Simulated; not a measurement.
**Defects and dopants in EuCd2P2**

Calculated with a plane-wave PAW code (scalar-relativistic, PAW set soft_2), not measured. The host crystal, relaxed (Kohn–Sham gap 0.00 eV):

```
Cd Eu P
1.0
     4.35880    0.00000    0.00000
    -2.17940    3.77483    0.00000
     0.00000    0.00000    7.09404
Cd Eu P
2 1 2
Cartesian
  2.1794 1.2583 2.5593
  0.0000 2.5166 4.5347
  0.0000 0.0000 0.0000
  2.1794 1.2583 5.3659
  0.0000 2.5166 1.7281
```

Atoms are relaxed in small periodic supercells at the host's cell. Formation energies are those of the neutral defect, with atoms from and to the elements' standard states and no corrections; they are left out where an element with a U changes, an open 4f shell is known to end too high at times, atoms moved far or the cell holds a carrier in a band. Distances are those to the atoms of the nearest element, out to 1.25 times the shortest (mean and range); atoms of other elements can lie among them. They are left out where the atom moved off its site or the cell is too small to hold the shell. 

```
          defect  method  host atoms  formation energy (eV)              nearest element, host → defect (Å)  notes
Sr on an Eu site     PBE          20                      ?                                               ?      a
      Cd vacancy     PBE          20                   0.63  4 P: 2.69 (2.65 to 2.81) → 2.74 (2.66 to 2.97)      c
      Eu vacancy     PBE          20                      –                                6 P: 3.05 → 3.15    b c
```

Notes: a, atoms kept the symmetry of the start, so a distorted state could lie lower; b, most atoms moved far, the host may distort by itself; c, one start alone.

Question: What does the calculation give for the withheld row?

Answer: formation energy (eV): 0.14; nearest element, host → defect (Å): 6 P: 3.05 → 3.09.

Caveats: 4f shell without a U, which puts 4f levels too near the Fermi level; open f or d shells may hold a state above the lowest; small cells.

Wall-clock times, where recorded: PBE cell relaxation (3 runs, 5 atoms), 18 to 26 s each; PBE single point (3 runs, 20 atoms), 24 to 29 s each; PBE relaxation (3 runs, 19 to 20 atoms), 57 s to 7.9 min each. They ran on 8 threads of Arm Neoverse V1 or Arm Neoverse V2. Launch command: `dft run input.yaml --threads 8 --pin off --max-ram 14336MiB --backend cpu --events-out ev --progress --plain --runs-dir out`. The times give a sense of scale, and aren't a controlled comparison. The machines were shared, and the program was a development build.
